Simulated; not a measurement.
# Si started on an Al site and Si started on an Al site, 4.37 Å apart at the start in wurtzite AlN, 96 atoms, charge 0

Level of theory: DFT, r2SCAN, PAW, plane waves.

Input file:

```yaml
crystal:
  lattice:
    - [9.341448, 0.000000, 0.000000]
    - [0.000000, 10.786575, 0.000000]
    - [0.000000, 0.000000, 9.967057]
  atoms:
    - { symbol: Al, position: [0.166303, 0.083426, 0.248347] }
    - { symbol: Al, position: [0.166395, 0.082557, 0.748423] }
    - { symbol: Al, position: [0.998572, 0.331315, 0.249811] }
    - { symbol: Al, position: [0.999746, 0.333757, 0.747942] }
    - { symbol: Al, position: [0.499156, 0.083770, 0.748054] }
    - { symbol: Al, position: [0.334299, 0.334639, 0.247656] }
    - { symbol: Al, position: [0.332435, 0.332444, 0.748766] }
    - { symbol: Al, position: [0.166056, 0.583175, 0.248204] }
    - { symbol: Al, position: [0.166175, 0.583782, 0.748817] }
    - { symbol: Al, position: [0.999785, 0.834137, 0.248252] }
    - { symbol: Al, position: [0.999454, 0.832828, 0.749844] }
    - { symbol: Al, position: [0.832855, 0.084464, 0.249487] }
    - { symbol: Al, position: [0.833307, 0.082938, 0.748098] }
    - { symbol: Al, position: [0.667047, 0.333159, 0.248044] }
    - { symbol: Al, position: [0.666517, 0.332993, 0.748331] }
    - { symbol: Al, position: [0.499557, 0.583764, 0.247195] }
    - { symbol: Al, position: [0.499867, 0.584369, 0.748477] }
    - { symbol: Al, position: [0.333033, 0.832271, 0.249670] }
    - { symbol: Al, position: [0.332665, 0.834205, 0.748469] }
    - { symbol: Al, position: [0.833818, 0.583928, 0.247463] }
    - { symbol: Al, position: [0.832591, 0.583654, 0.748883] }
    - { symbol: Al, position: [0.666224, 0.833409, 0.249728] }
    - { symbol: Al, position: [0.666593, 0.833616, 0.748822] }
    - { symbol: Al, position: [0.999463, 0.167131, 0.499402] }
    - { symbol: Al, position: [0.000585, 0.167180, 0.997287] }
    - { symbol: Al, position: [0.332950, 0.166601, 0.497559] }
    - { symbol: Al, position: [0.333856, 0.166475, 0.997681] }
    - { symbol: Al, position: [0.166550, 0.418494, 0.499407] }
    - { symbol: Al, position: [0.165999, 0.416216, 0.998746] }
    - { symbol: Al, position: [0.999968, 0.667016, 0.498302] }
    - { symbol: Al, position: [0.999605, 0.666599, 0.999085] }
    - { symbol: Al, position: [0.667822, 0.167278, 0.497693] }
    - { symbol: Al, position: [0.664943, 0.165936, 0.996561] }
    - { symbol: Al, position: [0.500442, 0.416794, 0.998108] }
    - { symbol: Al, position: [0.332260, 0.666484, 0.499319] }
    - { symbol: Al, position: [0.333176, 0.666327, 0.997836] }
    - { symbol: Al, position: [0.166015, 0.916619, 0.499045] }
    - { symbol: Al, position: [0.166706, 0.916571, 0.998741] }
    - { symbol: Al, position: [0.833729, 0.417662, 0.498874] }
    - { symbol: Al, position: [0.833330, 0.417092, 0.998364] }
    - { symbol: Al, position: [0.667059, 0.665815, 0.498902] }
    - { symbol: Al, position: [0.666670, 0.666859, 0.998407] }
    - { symbol: Al, position: [0.500182, 0.915076, 0.498264] }
    - { symbol: Al, position: [0.499406, 0.917738, 0.997422] }
    - { symbol: Al, position: [0.833286, 0.916385, 0.499834] }
    - { symbol: Al, position: [0.833221, 0.916781, 0.998750] }
    - { symbol: Si, position: [0.499860, 0.082788, 0.248301] }
    - { symbol: Si, position: [0.499472, 0.417091, 0.500121] }
    - { symbol: N, position: [0.999982, 0.165610, 0.187810] }
    - { symbol: N, position: [0.000000, 0.166792, 0.690159] }
    - { symbol: N, position: [0.343672, 0.162741, 0.193762] }
    - { symbol: N, position: [0.333289, 0.166622, 0.686793] }
    - { symbol: N, position: [0.166522, 0.415150, 0.190560] }
    - { symbol: N, position: [0.167528, 0.416833, 0.689554] }
    - { symbol: N, position: [0.000279, 0.667500, 0.189929] }
    - { symbol: N, position: [0.999340, 0.666405, 0.689036] }
    - { symbol: N, position: [0.655163, 0.161760, 0.191710] }
    - { symbol: N, position: [0.665532, 0.166809, 0.687446] }
    - { symbol: N, position: [0.500774, 0.416632, 0.188744] }
    - { symbol: N, position: [0.499047, 0.416897, 0.679303] }
    - { symbol: N, position: [0.333249, 0.666334, 0.188884] }
    - { symbol: N, position: [0.333638, 0.667071, 0.689635] }
    - { symbol: N, position: [0.167913, 0.917195, 0.190108] }
    - { symbol: N, position: [0.165740, 0.916300, 0.689481] }
    - { symbol: N, position: [0.832638, 0.416555, 0.189981] }
    - { symbol: N, position: [0.831928, 0.416572, 0.688949] }
    - { symbol: N, position: [0.665875, 0.667358, 0.189781] }
    - { symbol: N, position: [0.665551, 0.666923, 0.688967] }
    - { symbol: N, position: [0.499070, 0.926331, 0.192898] }
    - { symbol: N, position: [0.499898, 0.917789, 0.688131] }
    - { symbol: N, position: [0.831883, 0.917662, 0.190012] }
    - { symbol: N, position: [0.833029, 0.916355, 0.690523] }
    - { symbol: N, position: [0.167259, 0.084551, 0.438923] }
    - { symbol: N, position: [0.168054, 0.083369, 0.939803] }
    - { symbol: N, position: [0.001054, 0.333920, 0.441048] }
    - { symbol: N, position: [0.999598, 0.333859, 0.938624] }
    - { symbol: N, position: [0.500561, 0.083605, 0.428423] }
    - { symbol: N, position: [0.499243, 0.083436, 0.937670] }
    - { symbol: N, position: [0.343363, 0.337940, 0.442284] }
    - { symbol: N, position: [0.334229, 0.333102, 0.939774] }
    - { symbol: N, position: [0.167280, 0.583725, 0.439351] }
    - { symbol: N, position: [0.166385, 0.583205, 0.939459] }
    - { symbol: N, position: [0.999612, 0.833757, 0.439152] }
    - { symbol: N, position: [0.000162, 0.833442, 0.940895] }
    - { symbol: N, position: [0.832818, 0.083793, 0.439964] }
    - { symbol: N, position: [0.832404, 0.083977, 0.939735] }
    - { symbol: N, position: [0.656209, 0.338597, 0.442481] }
    - { symbol: N, position: [0.666293, 0.332737, 0.939289] }
    - { symbol: N, position: [0.499496, 0.573380, 0.442239] }
    - { symbol: N, position: [0.500274, 0.582761, 0.938586] }
    - { symbol: N, position: [0.334076, 0.832972, 0.440043] }
    - { symbol: N, position: [0.333907, 0.833471, 0.940102] }
    - { symbol: N, position: [0.832864, 0.583328, 0.438847] }
    - { symbol: N, position: [0.833064, 0.583655, 0.939450] }
    - { symbol: N, position: [0.666130, 0.832472, 0.440043] }
    - { symbol: N, position: [0.665593, 0.834001, 0.940510] }
  symmetry: { detect: false }
kpoints:
  mp_grid: { grid: [1, 1, 1], shift: [0.25, 0.25, 0.25] }
hamiltonian:
  xc: r2scan
scf:
  occupations: { method: fermi_dirac, width: 0.01 }
output:
  forces: true
  eigenvalues: true
  populations: true
  eigenstates: { kpoints: [[0.25, 0.25, 0.25]], e_range: [-6.0, 6.0], localisation: true }
```

Command:

```sh
dft run in.yaml --threads 2 --pin off --max-ram 30400MiB --runs-dir r --events-out ev --progress --plain --backend cuda --devices 0, --max-vram 18GiB
```

The program printed, less machine lines and repeats, with […] for rows cut from tables:

```
Pseudopotentials: kind: paw
Functional definition: r2SCAN
  parameter k0 = 0.174
  parameter k1 = 0.065
  parameter a1 = 4.9479
  exchange = r2scan_x(k0 = k0, k1 = k1, a1 = a1)
  correlation = r2scan_c
Crystal: 96 atoms, lattice volume = 1004.303 Å³
Basis set: ecut = 500 eV, 25509 PW (Γ), exchange–correlation on 288×320×300 points (64 copies of the dense FFT grid, shifted against one another)
Bands: 289, of which v1, the nominal top of the filled ones, is band 193 counted from 1 (192 counted from 0)
Symmetry: 1 space group operations
k-points: 1
Non-local potential: Al, projectors of the file, l = 0: 2, l = 1: 2, l = 2: 1
Non-local potential: Si, projectors of the file, l = 0: 2, l = 1: 2, l = 2: 2
Non-local potential: N, projectors of the file, l = 0: 2, l = 1: 2, l = 2: 1
PAW form: soft (Blöchl's): semilocal exchange-correlation on the pseudo side does not see the compensation charge
PAW frozen core: Al, regenerated for the run's functional (the file was generated under x = pbe(κ = 0.804, μ = 0.2195149727645171), c = pbe(β = 0.06672455060314922))
PAW frozen core: Si, regenerated for the run's functional (the file was generated under x = pbe(κ = 0.804, μ = 0.2195149727645171), c = pbe(β = 0.06672455060314922))
PAW frozen core: N, regenerated for the run's functional (the file was generated under x = pbe(κ = 0.804, μ = 0.2195149727645171), c = pbe(β = 0.06672455060314922))
PAW one-centre angular grid: Al, 302 points (default); XC on 160 Gauss nodes
PAW one-centre angular grid: Si, 302 points (default); XC on 160 Gauss nodes
PAW one-centre angular grid: N, 302 points (default); XC on 160 Gauss nodes
Initial density: superposition of atomic densities (neutral atoms: chi_scale 0, normalization atom), corrected by the library's trained network
Initial wavefunctions: pseudopotential atomic-orbital guess
Functional: x = r2scan, c = r2scan; τ floored in thin density (d = 2e-4 eV/Å³)
SCF iter   1: F=—  HF=-44753.741900 eV  |F-HF|=—  |Δ(HF+E_count)|=         —  Δρ=6.48e-3  dr2=5.30e-1  dr2_τ=7.27e0  ethr=1.77e-3  ⟨swp⟩=6.0  Hψ=1314  notcnv=0  defer=47
preconditioner: auto → Resta (q_TF=auto, 2.326 Å⁻¹)  ε∞=3.6  [insulator: Δε(μ)=0.385 eV  Ē_g=14.160 eV  σ=0.010 eV  W_gap=1.00  n_scr=218 (ndim 8)  ℏωp=23.0 eV  f_vac=0.000  D(μ)=0.00/eV (n_scr^D=0)  ε∞_Penn≈3.6]
SCF iter   2: F=—  HF=-44756.986113 eV  |F-HF|=—  |Δ(HF+E_count)|=    3.24e0  Δρ=4.70e-3  dr2=1.95e-1  dr2_τ=4.39e-3  ethr=1.37e-4  ⟨swp⟩=3.0  Hψ=546  notcnv=0  defer=86
SCF iter   3: F=—  HF=-44756.956363 eV  |F-HF|=—  |Δ(HF+E_count)|=   2.98e-2  Δρ=1.57e-3  dr2=3.21e-2  dr2_τ=3.08e-3  ethr=5.06e-5  ⟨swp⟩=3.0  Hψ=403  notcnv=0  defer=86
SCF iter   4: F=—  HF=-44756.951074 eV  |F-HF|=—  |Δ(HF+E_count)|=   5.29e-3  Δρ=3.91e-4  dr2=2.22e-3  dr2_τ=4.60e-4  ethr=8.33e-6  ⟨swp⟩=4.0  Hψ=407  notcnv=0  defer=86
SCF iter   5: F=—  HF=-44756.951885 eV  |F-HF|=—  |Δ(HF+E_count)|=   8.11e-4  Δρ=1.28e-4  dr2=2.02e-4  dr2_τ=1.15e-5  ethr=5.74e-7  ⟨swp⟩=2.0  Hψ=347  notcnv=0  defer=86
SCF iter   6: F=—  HF=-44756.951896 eV  |F-HF|=—  |Δ(HF+E_count)|=   1.07e-5  Δρ=6.18e-5  dr2=4.27e-5  dr2_τ=4.50e-6  ethr=5.24e-8  ⟨swp⟩=2.0  Hψ=396  notcnv=0  defer=86
SCF iter   7: F=—  HF=-44756.951898 eV  |F-HF|=—  |Δ(HF+E_count)|=   1.88e-6  Δρ=1.97e-5  dr2=4.74e-6  dr2_τ=2.53e-7  ethr=1.11e-8  ⟨swp⟩=2.0  Hψ=434  notcnv=0  defer=86
SCF iter   8: F=—  HF=-44756.951899 eV  |F-HF|=—  |Δ(HF+E_count)|=   5.37e-7  Δρ=6.59e-6  dr2=5.45e-7  dr2_τ=4.65e-8  ethr=1.23e-9  ⟨swp⟩=2.0  Hψ=348  notcnv=0  defer=86
SCF iter   9: F=-44756.951899 eV  HF=-44756.951899 eV  |F-HF|=1.07e-8  |Δ(HF+E_count)|=   1.32e-7  Δρ=2.06e-6  dr2=7.78e-8  dr2_τ=2.87e-9  ethr=2.59e-11  ⟨swp⟩=16.0  Hψ=1910  notcnv=0
SCF 1 converged in 9 iterations: F = -44756.951899 eV  dr2 = 7.78e-8
  greatest PAW one-centre occupation: 0.802 electrons in one spin orbital (limit 2), on the N atom at site 56 (counted from 0), in its partial waves of l = 0
NSCF: frozen V_eff on 1 k-points
SCF converged after 9 iterations
Free energy (F): -44756.951899 eV
Harris-Foulkes:  -44756.951899 eV  (|F-HF|=1.07e-8)
Internal energy: -44756.951899 eV  (E = F + TS)
E sigma→0 (E₀):  -44756.951899 eV
Entropy (-TS):   -0.000000 eV (-0.000 meV/atom)
Fermi energy:    12.485169 eV
--- Per-component energies (eV) ---
  E_band       = 548.436573
  E_kinetic    = 7735.758029
  E_local      = -10859.463249  (includes V_loc(G=0)·N_el)
  E_nonlocal   = 2633.521431
  E_hartree    = 3804.909582
  E_xc         = -4773.143444
  E_vxc        = -5758.040483  (∫ρ·V_xc dr)
  E_paw        = -29006.784345  (= ΣΔE_a)
  E_vpaw       = -1122.952475  (= ΣTr[D̂ρ^β])
  E_aug_tail   = 0.000918  (compensation charges beyond the density's cutoff)
  E_vtau       = 309.779917  (kinetic-family band-sum trace: ∫τ·v_τ [+ j·A + Jᵃ·Aᵃ] dr)
  E_ewald      = -14287.413885
  E_core_change = -4.336936  (= ΣΔE_core)
  E_smearing   = -0.000000  (= −TS)
  E_closure    = 0.000000  (closes the sum)
  Σ components = -44756.951899   (vs F -44756.951899, Δ=0.00e0)
--- Forces (eV/Å), atoms counted from 1 ---
  atom   1  Al    -0.01445128    -0.04040892     0.02660987
  atom   2  Al    -0.01534840     0.00830010     0.00378901
  atom   3  Al    -0.03994763    -0.00703399     0.00650864
  atom   4  Al    -0.00001565    -0.01014678     0.02416301
  atom   5  Al     0.01365038    -0.01233388    -0.00166756
  atom   6  Al     0.03593039     0.02872942    -0.00274102
  atom   7  Al    -0.03213305     0.01079128    -0.00542717
  atom   8  Al    -0.00965147     0.00539116     0.01085663
  atom   9  Al     0.00602567    -0.01029249     0.02170602
  atom  10  Al     0.00103470    -0.00378471     0.02439395
  atom  11  Al    -0.00079374     0.00358307    -0.00234640
  atom  12  Al     0.02058585     0.01122011     0.02708388
  atom  13  Al     0.00361870     0.00233403     0.01845939
  atom  14  Al     0.01766482     0.01835248     0.01953089
  atom  15  Al     0.03658563    -0.01622492    -0.01243330
  atom  16  Al     0.01505019    -0.03152909    -0.02044009
  atom  17  Al    -0.01536266     0.03035428     0.00366565
  atom  18  Al    -0.05174504     0.01885780     0.02109957
  atom  19  Al     0.00467808    -0.01370282     0.01058772
  atom  20  Al    -0.00047646    -0.00984210     0.01897374
  atom  21  Al     0.01327402    -0.00109078     0.00539089
  atom  22  Al     0.05589564    -0.00332158     0.01740605
  atom  23  Al    -0.00028244     0.00632282     0.01397187
  atom  24  Al     0.01054695    -0.00331535     0.01139461
  atom  25  Al    -0.01129882    -0.00526004     0.02057300
  atom  26  Al    -0.00662289    -0.01347469     0.02290135
  atom  27  Al     0.01024814    -0.01560102    -0.01947674
  atom  28  Al    -0.02189373     0.01330128     0.03409347
  atom  29  Al    -0.01374679     0.00979039     0.00500644
  atom  30  Al    -0.01233410     0.00984560     0.00923446
  atom  31  Al     0.00753990    -0.00795084     0.01120718
  atom  32  Al    -0.00290852    -0.01471050     0.01389657
  atom  33  Al    -0.00220249    -0.01966671    -0.01217823
  atom  34  Al    -0.00275906     0.00262191     0.02124736
  atom  35  Al    -0.03796214    -0.00007025     0.03464884
  atom  36  Al    -0.01217798     0.00060005     0.00285601
  atom  37  Al    -0.01469128     0.00367176     0.00882938
  atom  38  Al    -0.00112831     0.00359109     0.02371856
  atom  39  Al    -0.00002835     0.03208795     0.01511554
  atom  40  Al     0.01431499     0.00348747     0.02000336
  atom  41  Al     0.04611733    -0.00741331     0.02717311
  atom  42  Al     0.00360571    -0.00053529     0.01270851
  atom  43  Al    -0.00008770    -0.01426769     0.01516642
  atom  44  Al     0.00598380     0.01440897    -0.03000296
  atom  45  Al     0.01375827    -0.00047308     0.01118284
  atom  46  Al    -0.00678658     0.01569084     0.02163740
  atom  47  Si    -0.00081784     0.01774939     0.01734975
  atom  48  Si     0.01297939    -0.01544152     0.01945999
  atom  49  N      0.02793460     0.01296218     0.00418568
  atom  50  N     -0.00657988    -0.00583024    -0.02258896
  atom  51  N     -0.00737094    -0.00283645    -0.00980565
  atom  52  N      0.01739870     0.00292694    -0.00564373
  atom  53  N      0.02099523     0.00357842    -0.00583171
  atom  54  N     -0.00375481    -0.00232900    -0.01992823
  atom  55  N     -0.00648647    -0.00716043    -0.01378110
  atom  56  N      0.00781132     0.00291234     0.00156817
  atom  57  N     -0.04114108    -0.02834782    -0.01572988
  atom  58  N     -0.00719074     0.00740588    -0.01166268
  atom  59  N     -0.02097064    -0.00334500    -0.01176204
  atom  60  N      0.00338708     0.00342011     0.01239612
  atom  61  N      0.01875412     0.01339533     0.00941171
  atom  62  N     -0.00321380    -0.00439008    -0.02664685
  atom  63  N     -0.00417093    -0.00971035    -0.01205621
  atom  64  N      0.01223053     0.00470830     0.00067723
  atom  65  N     -0.00584473     0.01697636    -0.03558771
  atom  66  N      0.00015275     0.00302835    -0.00752234
  atom  67  N     -0.02642338     0.01218360    -0.00073197
  atom  68  N     -0.00361013    -0.00912463    -0.01473228
  atom  69  N      0.00744588     0.00297770    -0.00282548
  atom  70  N     -0.00939409     0.00435784    -0.01310437
  atom  71  N     -0.00242606    -0.00488269    -0.00173138
  atom  72  N     -0.00166727    -0.00564073    -0.01224947
  atom  73  N      0.01393511     0.01500251    -0.00908533
  atom  74  N      0.00247687     0.00042038    -0.02337105
  atom  75  N      0.00684874    -0.00458900    -0.00882598
  atom  76  N      0.01026166    -0.00044478    -0.00637723
  atom  77  N     -0.00341165    -0.00478681    -0.02174771
  atom  78  N     -0.00275189     0.00457576    -0.02530236
  atom  79  N      0.01472153     0.02200169    -0.01103443
  atom  80  N      0.00023457    -0.01094483    -0.02557161
  atom  81  N      0.00492962    -0.01006141    -0.00910656
  atom  82  N      0.00985362     0.00231763    -0.00902628
  atom  83  N      0.01165742    -0.00352269    -0.00321761
  atom  84  N     -0.00559189     0.00212026    -0.02539805
  atom  85  N     -0.01029933     0.00135312     0.00152966
  atom  86  N     -0.00049061    -0.00489266    -0.01385861
  atom  87  N     -0.01017439    -0.00407558     0.00181838
  atom  88  N     -0.01591514     0.00469471    -0.02560946
  atom  89  N     -0.00588179     0.00635890    -0.00035588
  atom  90  N      0.00116926    -0.00370509    -0.01722317
  atom  91  N      0.01351452    -0.01945008    -0.02833752
  atom  92  N      0.00765289     0.00711668    -0.00393684
  atom  93  N      0.00212765     0.00037091    -0.00061276
  atom  94  N     -0.00853865     0.00991961    -0.02682240
  atom  95  N     -0.02140406    -0.00436302    -0.02330844
  atom  96  N     -0.00239332    -0.00578644    -0.01011200
  max |Σ_I F_I| component: 6.31e-3 eV/Å
--- Band table (eV) ---
  k-point 0: bands = ["-9.4352", "-9.1172", "-8.5421", "-8.4406", "-8.3022", "-8.0997", "-8.0682", "-7.9732", "-7.8338", "-7.7758", "-7.7271", "-7.6472", "-7.5390", "-7.5225", "-7.4758", "-7.4255", "-7.3718", "-7.2971", "-7.2598", "-7.1940", "-7.1715", "-7.1418", "-7.0756", "-7.0395", "-6.9933", "-6.9401", "-6.9078", "-6.9002", "-6.8406", "-6.8169", "-6.7670", "-6.7475", "-6.7090", "-6.6866", "-6. …
--- Löwdin populations: 96 sites ---
  site symbol       q [e]
     0     Al      1.8778
     1     Al      1.8615
     2     Al      1.8770
     3     Al      1.8592
     4     Al      1.8745
     5     Al      1.8806
     6     Al      1.8691
     7     Al      1.8631
     8     Al      1.8650
     9     Al      1.8631
    10     Al      1.8621
    11     Al      1.8847
    12     Al      1.8608
    13     Al      1.8954
    14     Al      1.8687
    15     Al      1.8783
    16     Al      1.8633
    17     Al      1.8743
    18     Al      1.8617
    19     Al      1.8668
    20     Al      1.8675
    21     Al      1.8742
    22     Al      1.8599
    23     Al      1.8605
    24     Al      1.8630
    25     Al      1.8656
    26     Al      1.8649
    27     Al      1.8638
    28     Al      1.8690
    29     Al      1.8628
    30     Al      1.8569
    31     Al      1.8716
    32     Al      1.8625
    33     Al      1.8699
    34     Al      1.8649
    35     Al      1.8604
    36     Al      1.8684
    37     Al      1.8594
    38     Al      1.8665
    39     Al      1.8631
    40     Al      1.8634
    41     Al      1.8603
    42     Al      1.8601
    43     Al      1.8666
    44     Al      1.8697
    45     Al      1.8636
    46     Si      2.5764
    47     Si      2.5846
    48      N      6.0847
    49      N      6.0813
    50      N      6.0215
    51      N      6.0807
    52      N      6.0769
    53      N      6.0822
    54      N      6.0842
    55      N      6.0785
    56      N      6.0278
    57      N      6.0767
    58      N      6.0818
    59      N      6.0333
    60      N      6.0843
    61      N      6.0803
    62      N      6.0796
    63      N      6.0833
    64      N      6.0812
    65      N      6.0803
    66      N      6.0789
    67      N      6.0829
    68      N      6.0242
    69      N      6.0774
    70      N      6.0759
    71      N      6.0847
    72      N      6.0786
    73      N      6.0819
    74      N      6.0832
    75      N      6.0821
    76      N      6.0269
    77      N      6.0879
    78      N      6.0216
    79      N      6.0788
    80      N      6.0855
    81      N      6.0781
    82      N      6.0795
    83      N      6.0820
    84      N      6.0855
    85      N      6.0766
    86      N      6.0210
    87      N      6.0794
    88      N      6.0213
    89      N      6.0809
    90      N      6.0824
    91      N      6.0796
    92      N      6.0798
    93      N      6.0834
    94      N      6.0832
    95      N      6.0792
  spilling = 0.009100 (of n_electrons = 386.000000)
```

Total energies depend on the potentials used, so only differences within one code and one set of settings carry meaning.

The atoms are those of an earlier PBEsol relaxation. One k point and one spin start were run, so the state needn't be the lowest, and an added charge can sit in a band of the host.

Time: 20 s of wall time on one NVIDIA H100 with 2 processor threads, on a host shared with other runs; peak host memory 2.6 GiB.
